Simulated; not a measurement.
Computed with an electronic-structure code (plane waves, PAW, 600 eV cutoff): PBEsol, scalar-relativistic, no spin polarisation, 10×10×10 k-mesh, Gaussian smearing of 0.05 eV; PAW files: the program's generated set soft_2.

A crystal of composition XO, relaxed at this level of theory, gives this pattern between 10° and 80°.

Cu Kα1 powder pattern (kinematic, no thermal factors).
```json
{"2θ (°)": "29.11", "relative intensity": "100"}
{"2θ (°)": "33.74", "relative intensity": "71"}
{"2θ (°)": "48.45", "relative intensity": "52"}
{"2θ (°)": "57.53", "relative intensity": "49"}
{"2θ (°)": "60.34", "relative intensity": "18"}
{"2θ (°)": "70.95", "relative intensity": "9"}
{"2θ (°)": "78.46", "relative intensity": "22"}
```

Problem. Which lattice and cell does the pattern come from?

Solution. Cubic, space group Fm-3m (No. 225), a = 5.309 Å, b = 5.309 Å, c = 5.309 Å, α = 90.00°, β = 90.00°, γ = 90.00°. The line positions fix the lattice at most, not the space group, and lines under 1 % of the strongest aren't listed; this is the group of the computed cell.

The calculation on XO, where X is one element, gave:

* Band gap: zero (metallic)
* Density of states at the Fermi level: 0.56 states/(eV·atom)
* f electrons (orthogonalised atomic orbitals): X 0.58
* Formation energy from the elements (0 K, uncorrected): -2.69 eV/atom
* Bulk modulus (Birch–Murnaghan): 117 GPa

Sites: X on 4b, O on 4a.

Problem. Which element is X?
A. Th
B. Ra
C. Ac
D. Pa

Solution. C. X is Ac, so the compound is AcO.

The start was a prototype's sites filled with these elements, not a measured cell.

The equation of state has an unusual shape (B0′ outside 2.8 to 7.5), so B0 is less sure. These numbers lack spin–orbit coupling. The cell is a metal with an odd number of electrons, and spin polarisation wasn't tried.

Wall-clock times with 2 atoms in the input, where recorded: PBEsol fixed-volume relaxation (4 runs), 9.6 to 9.9 s each; PBEsol single point, 13 s. They ran on 4 threads (processor not recorded). The times give a sense of scale, and aren't a controlled comparison. The program was a development build.
